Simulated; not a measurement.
# How much energy warms a nanoscale cell?

The energy that a pulse needs to warm a small volume, and the thermal time constant, scale with heat capacity per volume.

AlN serves as the reference. A cube of 50 nm edge is warmed by 50 K from 300 K, with the heat capacity held at its 300 K value. All rows have a gap.

### Data

Computed with a plane-wave PAW program. C_V, highest phonon, zero-point energy, vibrational entropy: LDA, harmonic phonons over the whole zone; volume per atom: LDA, relaxed cell.

Definitions used: share of the Dulong–Petit value = C_V/24.94; C per volume = C_V/(0.6022 V); energy = C per volume × edge³ × ΔT, with 1 nm³ = 10⁻²¹ cm³.

```csv
crystal,C_V at 300 K (J/(K·mol of atoms)),V (Å³/atom),highest phonon (cm⁻¹),zero-point energy (meV/atom),vibrational entropy at 300 K (J/(K·mol of atoms)),share of 3R (%),C per volume (J/(K·cm³)),energy (fJ)
hexagonal BN,9.9,8.71,1616,156,7.5,40,1.887,12
MoS2 (P6₃/mmc),20.8,16.99,475,56,20.6,83,2.033,13
MoSe2 (P6₃/mmc),22.8,19.41,357,38,28.7,91,1.951,12
"AlN (wurtzite), reference",15.0,10.21,916,98,10.2,60,2.440,15
WS2 (P6₃/mmc),21.0,17.15,441,53,22.4,84,2.033,13
HfS2 (CdI2 type),22.6,20.74,343,39,30.0,91,1.810,11
```

Runs started from generated or typed cells of the structure named: hexagonal BN; MoS2; MoSe2; AlN; WS2; HfS2. Spin–orbit coupling is left out unless named. LDA has no dispersion term, so the spacing of layers, chains or molecules in hexagonal BN, MoS2, MoSe2, WS2, HfS2 can be off by several percent.

### Worked example

Arithmetic for MoSe2:

1. share of 3R: 100 × 22.8/24.94 = 91 %
2. heat capacity per volume: 22.8/(0.6022 × 19.41) = 1.951 J/(K·cm³)
3. energy: 1.951 × 50³ × 50 × 10⁻⁶ = 12 fJ

### Result

By heat capacity per volume (lowest first): HfS2 (1.810 ± 0.097) ≈ hexagonal BN (1.887 ± 0.10) ≈ MoSe2 (1.951 ± 0.11) ≈ MoS2 (2.033 ± 0.11) ≈ WS2 (2.033 ± 0.11), AlN (2.440 ± 0.13). The ± follows from allowances picked for this note (C_V 2 %, volume per atom 4 %, 3 % for the model), carried to first order and added in quadrature; ≈ joins neighbours closer than their two ± added in quadrature. On this figure 5 of 5 candidates do clearly better than the reference.

Share of 3R falls with zero-point energy in these rows (rank correlation −0.99 over 6 rows). The usual reason: stiff, high-frequency modes are frozen out at room temperature. The usual expectation is that heat capacity per volume falls with volume per atom (near the classical limit every atom holds 3k_B, so the number of atoms per volume decides). These rows show that weakly (rank correlation −0.41 over 6 rows); without hexagonal BN it is −0.97.

### Caveats

Constant-volume harmonic values; C_P is higher, by little in stiff crystals and by several percent in soft ones. Where several phases of a formula are at hand, those over 0.1 eV/atom above the lowest were not drawn (by r²SCAN where it compared them, else by the largest value; a layered or molecular lowest phase counts only with a dispersion term); other phases could lie lower still. Each row is the phase named, which need not be the stable one under ambient conditions. The rows are a sample and no shortlist: familiar crystals first, some related and some not, whatever their agreement with measurement; tables with many equal figures were not kept. Limits of the draw: crystals with a gap; no unfamiliar magnets, and cubic perovskites only if shown or known to be stable. As a rule kept out of such tables: 4f compounds, open-shell compounds run without a Hubbard term, cells found unstable in the tests at hand, cells close to a higher symmetry, and runs set to a pressure or over 12 % in volume from the crystal's fullest run.
